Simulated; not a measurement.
A run. Input:

Input:
```yaml
crystal:
  lattice:
    - [2.6332482996, 0.0, 0.0]
    - [-1.3166241498, 2.2804599219, 0.0]
    - [0.0, 0.0, 2.5579075483]
  atoms:
    - { symbol: Cr, position: [0.6666666667, 0.3333333333, 0.5] }
    - { symbol: N, position: [0.3333333333, 0.6666666667, 0.0] }
kpoints:
  mp_grid: { grid: [10, 10, 9] }
hamiltonian:
  xc: hse06
  pseudopotentials: { kind: paw }
scf:
  occupations: { method: gaussian, width: 0.05 }
checkpoint: { read: metal.run }
output: { bader: true, populations: true }
```

Output (shortened):

```
WARN checkpoint.read: basis.xc_grid differs: saved 2, current 1 (points along each axis for each point of the dense box …
WARN checkpoint.read: where the exact-exchange loop starts from the saved orbitals it accepts no state on its first cycle, because this run solves another …
Pseudopotential: Cr, paw, valence charge 14
Pseudopotential: N, paw, valence charge 5
Functional definition: HSE06
Crystal: 2 atoms, lattice volume = 15.360 Å³
Basis set: ecut = 420 eV, 315 PW (Γ)
Bands: 14, of which v1, the nominal top of the filled ones, is band 10 counted from 1 (9 counted from 0)
Symmetry: 12 space group operations
Space group: P-6m2 (ITA 187), of the structure as read, at distance tolerance 2.5e-5 Å
k-points: 70 of 900 (time reversal used)
Exchange kernel: α = 0.2500, screened, ω = 0.2079 Å⁻¹, Wigner–Seitz truncation, v(0) = 1046.8031 eV·Å³, q-mesh 10×10×9, nearest image of the exchange supercell …
Frozen-core exchange: fock
iter 1 solved again at ethr=5.16e-8 eV; its pass at ethr=1.00e-1 eV (dr2=9.81e-6 eV) is discarded
SCF iter   1: F=—  HF=-3760.343484 eV  |F-HF|=—  |Δ(HF+E_count)|=         —  Δρ=2.95e-4  dr2=1.39e-5  ethr=5.16e-8  ⟨swp⟩=3.0  Hψ=3133  notcnv=0
preconditioner: auto → none
SCF iter   2: F=—  HF=-3760.343486 eV  |F-HF|=—  |Δ(HF+E_count)|=   1.94e-6  Δρ=4.03e-4  dr2=2.50e-5  ethr=5.16e-8  ⟨swp⟩=3.0  Hψ=2063  notcnv=0
iter 3 solved again at ethr=4.74e-10 eV; its pass at ethr=5.16e-8 eV (dr2=9.01e-8 eV) is discarded
SCF iter   3: F=—  HF=-3760.343481 eV  |F-HF|=—  |Δ(HF+E_count)|=   4.72e-6  Δρ=4.19e-5  dr2=6.13e-6  ethr=4.74e-10  ⟨swp⟩=3.0  Hψ=3949  notcnv=0
SCF iter   4: F=—  HF=-3760.343543 eV  |F-HF|=—  |Δ(HF+E_count)|=   6.18e-5  Δρ=2.69e-4  dr2=1.10e-5  ethr=4.74e-10  ⟨swp⟩=4.0  Hψ=2967  notcnv=0
SCF iter   5: F=—  HF=-3760.343541 eV  |F-HF|=—  |Δ(HF+E_count)|=   2.29e-6  Δρ=6.41e-6  dr2=1.84e-7  ethr=4.74e-10  ⟨swp⟩=4.0  Hψ=2856  notcnv=0
SCF iter   6: F=—  HF=-3760.343542 eV  |F-HF|=—  |Δ(HF+E_count)|=   6.23e-7  Δρ=3.26e-5  dr2=1.39e-7  ethr=2.51e-11  ⟨swp⟩=4.0  Hψ=2766  notcnv=0
SCF iter   7: F=-3760.343542 eV  HF=-3760.343542 eV  |F-HF|=5.48e-9  |Δ(HF+E_count)|=   2.46e-8  Δρ=8.54e-6  dr2=1.59e-8  ethr=2.51e-11  ⟨swp⟩=3.0  Hψ=2328  notcnv=0
SCF 1 converged in 7 iterations: F = -3760.343542 eV  dr2 = 1.59e-8
hybrid outer 1: dexx = +1.488e-8 eV, tail = 3.82e-8 eV
Crystal: 2 atoms, lattice volume = 15.360 Å³
Exchange kernel: α = 0.2500, screened, ω = 0.2079 Å⁻¹, Wigner–Seitz truncation, v(0) = 1046.8031 eV·Å³, q-mesh 10×10×9, nearest image of the exchange supercell …
Frozen-core exchange: fock
SCF iter   1: F=—  HF=-3760.343542 eV  |F-HF|=—  |Δ(HF+E_count)|=         —  Δρ=1.43e-5  dr2=1.30e-8  ethr=5.26e-9  ⟨swp⟩=2.0  Hψ=1960  notcnv=0
preconditioner: auto → none
SCF iter   2: F=-3760.343542 eV  HF=-3760.343542 eV  |F-HF|=2.96e-9  |Δ(HF+E_count)|=   1.10e-9  Δρ=8.15e-6  dr2=3.04e-9  ethr=5.06e-11  ⟨swp⟩=2.4  Hψ=1684  notcnv=0
SCF 2 converged in 2 iterations: F = -3760.343542 eV  dr2 = 3.04e-9
hybrid outer 2: dexx = +1.044e-8 eV, tail = 1.20e-8 eV, Δε = 3.08e-4 eV (about 1.73e-4 eV left of the loop's levels)
the last iteration of the SCF fills more bands at one k-point than at another …
hybrid SCF converged: 2 outer / 9 inner (+0 warm-up), last move |dexx| = 1.04e-8 eV, tail = 1.20e-8 eV
Stability not checked (fock_operator)
Free energy (F): -3760.343542 eV
Frozen-core exchange: fock
Harris-Foulkes:  -3760.343542 eV  (|F-HF|=2.96e-9)
Internal energy: -3760.342923 eV  (E = F + TS)
E sigma→0 (E₀):  -3760.343232 eV
Entropy (-TS):   -0.000619 eV (-0.309 meV/atom)
Fermi energy:    20.578132 eV
--- Per-component energies (eV) ---
  E_band       = -142.589368
  E_kinetic    = 478.923571
  E_local      = -1256.904740  (includes V_loc(G=0)·N_el)
  E_nonlocal   = 121.038775
  E_hartree    = 535.808789
  E_xc         = -161.872734
  E_vxc        = -204.727681  (∫ρ·V_xc dr)
  E_exx        = -67.513900  (= α·E_x^exact, valence–valence)
  E_paw        = -1291.934784  (= ΣΔE_a)
  E_vpaw       = -217.509295  (= ΣTr[D̂ρ^β])
  E_aug_tail   = 0.000469  (compensation charges beyond the density's cutoff)
  E_ewald      = -2117.674995
  E_core_change = -0.213374  (= ΣΔE_core)
  E_smearing   = -0.000619  (= −TS)
  E_closure    =  0.000000  (closes the sum)
  Σ components = -3760.343542   (vs F -3760.343542, Δ=0.00e0)
  [band-id]    e_kinetic+e_local+e_nonlocal+2·e_hartree+e_vxc+2·e_exx+e_vpaw+e_augmentation_tail = -142.589122   (vs E_band -142.589368, Δ=2.45e-4)
--- Band table (eV; the first three rows and the last of 70) ---
  k-point 0: bands = ["-57.7624", "-27.4366", "-27.0289", "-27.0289", "-0.9825", "14.6806", "14.6806", "15.4296", "17.1815", "21.0842", "21.0842", "23.4805"]
  k-point 1: bands = ["-57.7540", "-27.5104", "-27.0224", "-27.0224", "-0.7303", "14.4402", "14.8114", "14.8114", "17.8835", "20.5040", "20.5040", "23.7069"]
  k-point 2: bands = ["-57.7328", "-27.6952", "-27.0065", "-27.0065", "-0.0345", "12.5871", "15.1552", "15.1552", "19.1499", "19.4983", "19.4983", "23.7785"]
  k-point 69: bands = ["-57.5866", "-27.8685", "-27.4551", "-27.3345", "2.6028", "10.4719", "11.6239", "14.4463", "18.2883", "22.0899", "23.0544", "23.8890"]
  guard bands above this table: 2 of the run's 14 bands. The solve was not asked for them (output.publish_guard_bands: true or output.eigenvalues …
--- Löwdin populations: 2 sites ---
  site symbol       q [e]
     0     Cr     13.3250
     1      N      5.5885
  spilling = 0.004554 (of n_electrons = 19.000000)
--- Bader charges: 2 sites ---
  site symbol  charge [e]  shift [e]
     0     Cr      1.3281     0.0018
     1      N     -1.3281     0.0018
  shift: an alarm, by how much a part of what the PAW files miss would move the charge. Where it is large, compare
  with a run on PAW files of another source; a small one proves nothing
  estimated error of the sums over rays = 5.1e-4 e
```

Cost: about 28 core-seconds (a rough figure) on shared cores.

The workflow started from a Materials Project entry (that database holds measured and hypothetical structures alike); the Crystallography Open Database copy checked does not list it. COD files the formula under space group No. 225, so this cell is another polymorph or a model. Its standing as an ambient phase is unchecked. Symmetry was held in the HSE06 relaxation; whether a distortion lowers the energy is not shown. No spin polarisation was allowed. With an odd number of electrons in the cell and no spin polarisation, the count alone makes it a metal.

Potentials: the later of the program's two PAW sets.

The program is a plane-wave DFT code.
